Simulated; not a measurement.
SrAg4Sb2:
```yaml
crystal:
  lattice:
    - [2.37504, 1.37123, 8.44464]
    - [-2.37504, 1.37123, 8.44464]
    - [0.00000, -2.74247, 8.44464]
  atoms:
    - { symbol: Sr, position: [0.00000, 0.00000, 0.00000] }
    - { symbol: Ag, position: [0.14291, 0.14291, 0.14291] }
    - { symbol: Ag, position: [0.85709, 0.85709, 0.85709] }
    - { symbol: Ag, position: [0.43576, 0.43576, 0.43576] }
    - { symbol: Ag, position: [0.56424, 0.56424, 0.56424] }
    - { symbol: Sb, position: [0.25469, 0.25469, 0.25469] }
    - { symbol: Sb, position: [0.74531, 0.74531, 0.74531] }
```

Relaxed with r²SCAN. Special points in fractions of this cell's reciprocal vectors: Γ (0.000, 0.000, 0.000); T (0.500, 0.500, 0.500); H2 (0.816, 0.184, 0.500); H0 (0.500, -0.184, 0.184); L (0.500, 0.000, 0.000); S0 (0.342, -0.342, 0.000); S2 (0.658, 0.000, 0.342); F (0.500, 0.000, 0.500).

### Question
List the band energies nearest the Fermi level at these points for r²SCAN in a plane-wave PAW code.

### Answer
In eV from the Fermi level; about four levels below and three above (degenerate sets whole), none deeper than 8.9 eV; points with the same levels are listed once.

| k | below | above |
|---|---|---|
| Γ | -4.22 -4.22 -1.00 -0.54 -0.54 | 0.28 0.32 0.32 |
| T | -4.23 -4.23 -2.10 -0.47 -0.47 | 0.20 0.20 0.60 |
| H2 | -3.29 -2.92 -1.73 -1.69 | 0.19 1.97 2.76 |
| L | -2.58 -2.54 -2.43 -0.91 | 1.07 1.48 1.88 |
| S0 | -3.39 -2.92 -1.80 -1.67 | 0.22 2.13 2.64 |
| F | -2.10 -1.96 -1.11 -0.29 | 1.15 1.23 3.71 |

Space group R-3m. The workflow started from an entry of the Crystallography Open Database (COD, 295 K). Whether it is the stable phase at ambient conditions was not checked. The r²SCAN relaxation kept the symmetry of its start; its stability against distortions is not shown here. No spin polarisation was allowed. Spin–orbit coupling is left out wherever it is not named.

Potentials: the later of the program's two PAW sets.
